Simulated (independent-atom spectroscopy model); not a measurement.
# X-ray reflectivity of In₂O₃ / Ni / GaN / Sn / SiO₂

Calculated: specular X-ray reflectivity by Parratt recursion with Névot-Croce roughness and Henke factors; no beam divergence or background; θ is the grazing angle of incidence, not 2θ. Photon energy 8047.8 eV; layers from the top.

```
layer  density (g/cm³)  thickness (nm)  roughness of its top (nm)
In₂O₃             6.66            2.75                       0.36
   Ni              8.7            2.69                       0.37
  GaN             5.45            29.7                       0.28
   Sn             6.48             4.8                       0.78
 SiO₂              2.2       substrate                       0.89
```

(θ (°), log₁₀ R): (0.070, -0.01), (0.090, -0.01), (0.110, -0.02), (0.130, -0.02), (0.150, -0.03), (0.170, -0.03), (0.190, -0.03), (0.210, -0.04), (0.230, -0.04), (0.250, -0.05), (0.270, -0.06), (0.290, -0.07), (0.310, -0.10), (0.330, -0.35), (0.350, -0.34), (0.370, -0.48), (0.390, -1.02), (0.410, -0.66), (0.430, -0.66), (0.450, -1.03), (0.470, -1.39), (0.490, -1.06), (0.510, -1.01), (0.530, -1.24), (0.550, -1.74), (0.570, -1.74), (0.590, -1.49), (0.610, -1.50), (0.630, -1.79), (0.650, -2.31), (0.670, -2.34), (0.690, -2.09), (0.710, -2.10), (0.730, -2.40), (0.750, -3.05), (0.770, -3.25), (0.790, -2.90), (0.810, -2.94), (0.830, -3.41), (0.850, -5.69)

The reflectivity stays below one half from 0.33° on. Away from its ends the grid shows 5 minima deeper than 0.02 in log₁₀ R, and log₁₀ R is -5.7 at 0.85°.
